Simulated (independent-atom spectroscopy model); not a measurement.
X-ray reflectivity of ZrO₂ / TiO₂ / TiSi₂ / Nb₂O₅ / Si

Calculated: specular X-ray reflectivity by Parratt recursion with Névot-Croce roughness and Henke factors; no beam divergence or background; θ is the grazing angle of incidence, not 2θ. Photon energy 8047.8 eV; layers from the top.

```tsv
layer	density (g/cm³)	thickness (nm)	roughness of its top (nm)
ZrO₂	4.87	5.75	0.99
TiO₂	4.07	35.3	0.85
TiSi₂	3.51	4.16	0.7
Nb₂O₅	4.48	4.57	0.85
Si	2.33	substrate	0.55
```

| θ (°) | log₁₀ R |
| --- | --- |
| 0.07 | -0.01 |
| 0.09 | -0.01 |
| 0.11 | -0.02 |
| 0.13 | -0.02 |
| 0.15 | -0.02 |
| 0.17 | -0.03 |
| 0.19 | -0.03 |
| 0.21 | -0.04 |
| 0.23 | -0.05 |
| 0.25 | -0.07 |
| 0.27 | -0.10 |
| 0.29 | -0.27 |
| 0.31 | -0.55 |
| 0.33 | -0.90 |
| 0.35 | -0.91 |
| 0.37 | -1.12 |
| 0.39 | -1.46 |
| 0.41 | -1.22 |
| 0.43 | -1.41 |
| 0.45 | -2.05 |
| 0.47 | -1.67 |
| 0.49 | -1.55 |
| 0.51 | -1.96 |
| 0.53 | -2.69 |
| 0.55 | -2.00 |
| 0.57 | -1.91 |
| 0.59 | -2.34 |
| 0.61 | -3.35 |
| 0.63 | -2.45 |
| 0.65 | -2.30 |
| 0.67 | -2.66 |
| 0.69 | -3.78 |
| 0.71 | -2.98 |
| 0.73 | -2.74 |
| 0.75 | -3.03 |
| 0.77 | -3.92 |
| 0.79 | -3.42 |
| 0.81 | -3.17 |
| 0.83 | -3.44 |
| 0.85 | -4.12 |

The reflectivity stays below one half from 0.31° on. Away from its ends the grid shows 6 minima deeper than 0.02 in log₁₀ R, and log₁₀ R is -4.1 at 0.85°.
